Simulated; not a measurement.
Nb3Au:
```
Nb3Au
1.0
    1.71852    -2.17592     0.00000
    1.71852     2.17592     0.00000
    0.00000     0.00000     9.22896
Nb Au
3 1
Direct
  0.50000   0.50000   0.75164
  0.50000   0.50000   0.24836
  0.00000   0.00000   0.50000
  0.00000   0.00000   0.00000
```

Relaxed with PBEsol. Special points in fractions of this cell's reciprocal vectors: Γ (0.000, 0.000, 0.000); Y (-0.500, 0.500, 0.000); C0 (-0.406, 0.594, 0.000); Σ0 (0.406, 0.406, 0.000); Z (0.000, 0.000, 0.500); A0 (0.406, 0.406, 0.500); E0 (-0.406, 0.594, 0.500); T (-0.500, 0.500, 0.500); S (0.000, 0.500, 0.000); R (0.000, 0.500, 0.500).

Problem. List the band energies nearest the Fermi level at these points for PBEsol (plane waves, PAW).

Solution. In eV from the Fermi level; about four levels below and three above (degenerate sets whole), none deeper than 8.9 eV; points with the same levels are listed once.

```json
[
 {"k": "Γ", "below": "-2.34 -1.88 -0.92 -0.87", "above": "0.36 1.26 1.41"},
 {"k": "Y", "below": "-2.44 -1.96 -1.36 -0.35", "above": "1.62 1.87 2.33"},
 {"k": "C0", "below": "-2.52 -1.80 -1.41 -0.89", "above": "1.78 1.83 2.28"},
 {"k": "Z", "below": "-2.40 -2.40 -1.76 -0.93 -0.51", "above": "0.24 0.57 0.96"},
 {"k": "A0", "below": "-2.12 -1.60 -0.72 -0.20", "above": "0.29 0.43 2.58"},
 {"k": "T", "below": "-1.96 -1.88 -0.79 -0.48", "above": "0.96 2.02 2.29"},
 {"k": "S", "below": "-2.35 -1.64 -1.42 -1.33", "above": "0.20 1.11 1.57"},
 {"k": "R", "below": "-1.75 -1.62 -1.20 -1.08", "above": "0.03 0.28 1.01"}
]
```

Space group Cmmm. The workflow started from a Materials Project entry (that database holds measured and hypothetical structures alike); the Crystallography Open Database copy checked does not list it. COD files the formula under space group No. 223. With Nb and Au taken as one species the atoms lie almost exactly on a lattice of higher symmetry (Fmmm), so it may be an ordered model of a mixed-site phase. Whether it is the stable phase at ambient conditions was not checked. The cell was relaxed with PBEsol under the symmetry of its start; whether a distortion lowers the energy is not shown. The run is not spin-polarised. Spin–orbit coupling is left out wherever it is not named.

Potentials: the later of the program's two PAW sets.
